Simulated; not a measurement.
Given:

BeS:
```
CELL_PARAMETERS angstrom
      3.42332     0.00000     0.00000
     -1.71166     2.96468     0.00000
      0.00000     0.00000     7.74601
ATOMIC_POSITIONS crystal
  Be 0.00000 0.50000 0.33333
  Be 0.50000 0.50000 0.66667
  Be 0.50000 0.00000 0.00000
  S  0.00000 0.50000 0.83333
  S  0.50000 0.50000 0.16667
  S  0.50000 0.00000 0.50000
```

This is the PBEsol-relaxed structure.

### Question
All from PBEsol in a plane-wave PAW code, unless another level is named. Give the HSE06 gap on the PBEsol cell.

### Answer
3.52 eV.

### Question
And the smallest direct gap on the standard path?

### Answer
3.77 eV.

### Question
Give the band gap.

### Answer
2.48 eV (indirect).

### Question
Predict the weight of the conduction-edge state by species (Voronoi cells).

### Answer
Be 57 %, S 43 %.

### Question
And the valence-band maximum?

### Answer
on the Γ–M line, 6 % of the way from Γ.

Space group P6_422. The start of the workflow was typed in or built on a structure type; neither database checked (COD, Materials Project) lists it. COD files the formula under space group No. 216, so this cell is another polymorph or a model. Whether it is the stable phase at ambient conditions was not checked. The cell was relaxed with PBEsol under the symmetry of its start; phonons on a q-mesh show no instability.

Potentials: the earlier of the program's two PAW sets. The files were generated under PBE; for other functionals the program regenerates the frozen cores, and for LDA and PBEsol the local potential too.
